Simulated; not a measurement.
Here is the system:

Mo$_{2}$N:
```yaml
crystal:
  lattice:
    - [-2.09549, 2.09549, 3.95359]
    - [2.09549, -2.09549, 3.95359]
    - [2.09549, 2.09549, -3.95359]
  atoms:
    - { symbol: Mo, position: [0.98921, 0.48921, 0.50000] }
    - { symbol: Mo, position: [0.23921, 0.23921, 0.00000] }
    - { symbol: Mo, position: [0.76079, 0.76079, 0.00000] }
    - { symbol: Mo, position: [0.51079, 0.01079, 0.50000] }
    - { symbol: N, position: [0.25000, 0.75000, 0.50000] }
    - { symbol: N, position: [0.50000, 0.50000, 0.00000] }
```

This is the LDA-relaxed structure.

### Question
All from LDA (plane waves, PAW), unless another level is named. Estimate the bulk modulus (Birch–Murnaghan fit).

### Answer
327 GPa.

### Question
And the highest zone-centre frequency?

### Answer
654 cm⁻¹.

Space group I4_1/amd (anti-anatase). The first step of the workflow began from a Materials Project structure, measured or hypothetical; the Crystallography Open Database files this formula in space group No. 141, but the cells were not matched. Its standing as an ambient phase is unchecked. The LDA relaxation kept the symmetry of its start; of distortions, only those at the zone centre were tested, and some modes there are weakly imaginary. No spin polarisation was allowed. As this level gives no gap, phonon frequencies hold no LO–TO term and depend on the k-mesh and smearing (Fermi–Dirac, 0.1 eV here).

Potentials: the earlier of the program's two PAW sets. The files were generated under PBE; for other functionals the program regenerates the frozen cores, and for LDA and PBEsol the local potential too.
